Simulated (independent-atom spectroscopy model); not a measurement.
Simulated for a thin foil from relativistic binary-encounter-Bethe cross sections with tabulated yields, Coster-Kronig feeding and branching; no absorption or detector response. Only a fixed set of main lines is modelled (Kα, Kβ; from Sc Lℓ, Lη, Lα, Lβ1-4,6,15, Lγ1-3; from Gd Mα and Mβ, which are rough), and Siegbahn partners within 80 eV are merged at their weighted mean. Lines under 0.5 % are left out. Conditions: 200 keV beam, spectrum up to 40 keV.

Question: Every element of the compound shows at least one peak. Which elements are present, and in what ratio?

| energy (keV) | relative intensity |
| --- | --- |
| 0.525 | 88.1 |
| 1.041 | 20.2 |
| 1.645 | 100.0 |
| 1.699 | 29.6 |
| 4.121 | 1.0 |
| 4.649 | 26.7 |
| 5.042 | 11.8 |
| 5.062 | 1.8 |
| 5.143 | 2.8 |
| 5.384 | 4.4 |
| 5.792 | 2.0 |
| 6.069 | 1.1 |
| 6.960 | 2.5 |
| 7.893 | 55.1 |
| 8.139 | 0.62 |
| 8.905 | 4.5 |
| 9.023 | 0.59 |
| 9.023 | 23.6 |
| 9.163 | 5.8 |
| 9.346 | 9.6 |
| 10.516 | 4.3 |
| 10.866 | 2.6 |
| 33.034 | 1.8 |
| 33.442 | 3.3 |
| 37.801 | 0.64 |

In this model the signal per atom, relative to the largest, is 0.294 for the peak at 0.525, 0.405 for the peak at 1.041, 1.00 for the peak at 1.645, 0.534 for the peak at 4.649.

Answer: NaLaHf₂O₆. Assignments: 0.525 O Kα1,2, 1.041 Na Kα1,2, 1.645 Hf Mα1,2, 1.699 Hf Mβ, 4.121 La Lℓ, 4.649 La Lα1,2, 5.042 La Lβ1, 5.062 La Lβ4, 5.143 La Lβ3, 5.384 La Lβ2,15, 5.792 La Lγ1, 6.069 La Lγ2,3, 6.960 Hf Lℓ, 7.893 Hf Lα1,2, 8.139 Hf Lη, 8.905 Hf Lβ4, 9.023 Hf Lβ6, 9.023 Hf Lβ1, 9.163 Hf Lβ3, 9.346 Hf Lβ2,15, 10.516 Hf Lγ1, 10.866 Hf Lγ2,3, 33.034 La Kα2, 33.442 La Kα1, 37.801 La Kβ1. Intensity over signal per atom gives O 88.1/0.294 ≈ 300, Na 20.2/0.405 ≈ 50, Hf 100.0/1.00 ≈ 100, La 26.7/0.534 ≈ 50, in the ratio 6 : 1 : 2 : 1.
